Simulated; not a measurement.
Nb (bcc, W type)

```xyz
1
Lattice="-1.6241 1.6241 1.6241 1.6241 -1.6241 1.6241 1.6241 1.6241 -1.6241" Properties=species:S:1:pos:R:3 pbc="T T T"
Nb     0.0000     0.0000     0.0000
```

All values below come from LDA (plane waves to 420 eV, PAW, scalar-relativistic). Harmonic phonons by density-functional perturbation theory on a 20×20×20 k mesh, in cm⁻¹ and rounded to 5; i marks imaginary ones, q is in fractions of the reciprocal vectors of the cell shown, and the three acoustic modes at Γ are left out. The program warned that its band solver left a few bands short of their tolerance. Nb is run without spin polarisation. Nb was relaxed with its symmetry unable to fall. The relaxation of Nb began in P-1 and ended in this group.

Q: Is the structure dynamically stable at N = (0.5, 0.0, 0.0), H = (0.5, 0.5, 0.5)?

A: No imaginary mode at these points (lowest 145 cm⁻¹ at N = (0.5, 0.0, 0.0)); other wave vectors were not tested.

Q: List the wavenumbers at N = (0.5, 0.0, 0.0), H = (0.5, 0.5, 0.5), with degeneracies.

A: 
| q | wavenumbers (cm⁻¹) |
|---|---|
| N = (0.5, 0.0, 0.0) | 145, 170, 195 |
| H = (0.5, 0.5, 0.5) | 220 (×3) |
